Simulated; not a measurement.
## Relaxation: BaZnC$_{2}$O$_{6}$

The command:

```bash
dft run input.yaml --threads 2 --pin off --max-ram 3584MiB --backend cpu --events-out ev --progress --plain --runs-dir out
```

Input:

```yaml
crystal:
  lattice:
    - [5.078629, 0.0, 0.0]
    - [-2.539315, 4.398223, 0.0]
    - [0.0, -2.932145, 5.653034]
  atoms:
    - { symbol: Ba, position: [0.0, 0.0, 0.0] }
    - { symbol: Zn, position: [0.5, 0.0, 0.5] }
    - { symbol: C, position: [0.2392, 0.4784, 0.7176] }
    - { symbol: C, position: [0.7608, 0.5216, 0.2824] }
    - { symbol: O, position: [0.4056, 0.3542, 0.7248] }
    - { symbol: O, position: [0.3706, 0.7762, 0.7248] }
    - { symbol: O, position: [0.9486, 0.3192, 0.7248] }
    - { symbol: O, position: [0.6294, 0.6808, 0.2752] }
    - { symbol: O, position: [0.0514, 0.6458, 0.2752] }
    - { symbol: O, position: [0.5944, 0.2238, 0.2752] }
  symmetry: { tolerance: 0.0003 }
kpoints:
  mp_grid: { grid: [5, 5, 5], shift: [0, 0, 0] }
magnetization:
  spin_polarized: false
scf:
  occupations: { method: fermi_dirac, width: 0.05 }
  lower_state_search: "off"
hamiltonian:
  pseudopotentials: { kind: paw }
  xc: r2scan
basis:
  ecutwfc: 500
  fft_grid_basis: typed
relax:
  max_steps: 60
  cell: { p_target: 20.0 }
output:
  forces: true
  stress: true
  eigenvalues: true
  bader: true
  populations: true
  elf: true
  write_potential: true
  volumetric_format: npy
  dos:
    e_range: [-12, 8]
    de: 0.05
    projected: { site_lists: { Ba: [Ba], C: [C], O: [O], Zn: [Zn] } }
  write_density: true
checkpoint:
  read: saved_state
```

Origin of the cell: a known structure type with other elements, at an estimated volume, so it need not be a known compound.

The saved state is a converged single point of the same cell.

Steps («new basis» is an SCF on plane waves selected anew at the same cell):

```tsv
step	ΔH (meV/atom)	max force component (eV/Å)	P (GPa)	volume (Å³)	SCF iterations	step was
1	0.0	0.406	-3.20	126.27	6	accepted
2	-151.6	0.714	9.81	112.27	7	accepted
3	-183.9	0.394	22.16	102.73	7	accepted
4	-189.4	0.363	20.44	103.38	7	accepted
5	-189.2	0.849	22.83	102.36	7	rejected
6	-192.4	0.147	20.02	103.44	10	accepted
7	-193.0	0.019	20.00	103.19	6	accepted
8	-193.0	0.020	20.05	103.24	6	accepted
9	-193.0	0.001	20.00	103.22	4	accepted
10	-193.0	0.000	20.00	103.22	4	accepted
11	-191.3	0.003	20.05	103.22	7	new basis
12	-191.3	0.000	20.00	103.24	4	accepted
13	-191.3	0.000	20.00	103.24	4	new basis
```

Before:

Space group R32 (No. 155); the run's cell has a = 5.079 Å, b = 5.079 Å, c = 6.368 Å, α = 113.50°, β = 90.00°, γ = 120.00°. Shortest distances: C–O 1.29 Å, O–Zn 2.08 Å, O–O 2.24 Å, Ba–O 2.91 Å, C–Zn 3.18 Å, Ba–C 3.34 Å.

The relaxed structure.

Space group R-3m (No. 166); the run's cell has a = 4.901 Å, b = 4.901 Å, c = 5.713 Å, α = 115.40°, β = 90.00°, γ = 120.00°. Shortest distances: C–O 1.27 Å, O–Zn 1.96 Å, O–O 2.20 Å, Ba–O 2.77 Å, C–Zn 3.05 Å, Ba–C 3.13 Å.

```yaml
crystal:
  lattice:
    - [4.90126, 0.00000, 0.00000]
    - [-2.45063, 4.24462, 0.00000]
    - [0.00000, -2.82974, 4.96245]
  atoms:
    - { symbol: Ba, position: [0.00000, 0.00000, 0.00000] }
    - { symbol: Zn, position: [0.50000, 0.00000, 0.50000] }
    - { symbol: C, position: [0.24345, 0.48691, 0.73036] }
    - { symbol: C, position: [0.75655, 0.51309, 0.26964] }
    - { symbol: O, position: [0.39593, 0.34399, 0.73993] }
    - { symbol: O, position: [0.39594, 0.79187, 0.73993] }
    - { symbol: O, position: [0.94806, 0.34399, 0.73993] }
    - { symbol: O, position: [0.60406, 0.65601, 0.26007] }
    - { symbol: O, position: [0.05194, 0.65601, 0.26007] }
    - { symbol: O, position: [0.60407, 0.20813, 0.26007] }
```

* Enthalpy lowered by: 191.3 meV/atom
* Volume change: -18.24 %
* Final pressure: 20.00 GPa
* Relaxation steps listed: 13
* Gap on the mesh: 4.32 eV

Caveats: the relaxation held the start's symmetry, so the end may be a saddle point.

The run took 3.9 min on 2 threads of Arm Neoverse V2 (shared host), peak memory 0.74 GiB, from a saved density.
